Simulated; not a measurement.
GdN (rock salt), relaxed with PBEsol (plane waves, PAW): a = b = c = 4.923 Å, α = β = γ = 90.00°.

* **ΔH_f (eV/atom)**: -1.70
* **B₀ by P(V) fit (GPa)**: 159
* **K_Hill (GPa)**: 159
* **G_Hill (GPa)**: 111
* **Θ_D (K)**: 456
* **spin order and moments (μB)**: ferromagnetic; net 3.50 per atom; largest site about 7.1

Question: The same phase is relaxed and computed with r²SCAN in the same code. What are the cell and these values now?

Answer: a = b = c = 4.9738 Å, α = β = γ = 90.00°.

- ΔH_f (eV/atom) = -1.77
- B₀ by P(V) fit (GPa) = 158
- K_Hill (GPa) = 159
- G_Hill (GPa) = 113
- Θ_D (K) = 463
- spin order and moments (μB) = ferromagnetic; net 3.50 per atom; largest site about 7.1

The 4f shell is in the valence, and the state reached may lie above the lowest one. Spin orders computed, not proven ground states: GdN, rock salt with PBEsol ferromagnetic; GdN, rock salt with r²SCAN ferromagnetic. All cells were relaxed under the symmetry of their starts (and spin orders); stability against distortions was not tested throughout. No Hubbard U is applied. Spin–orbit coupling is left out wherever it is not named.

Potentials: the later of the program's two PAW sets.

The program is a plane-wave DFT code.

Formation energies count from the lowest solids of the elements computed at the same level, not from gases.
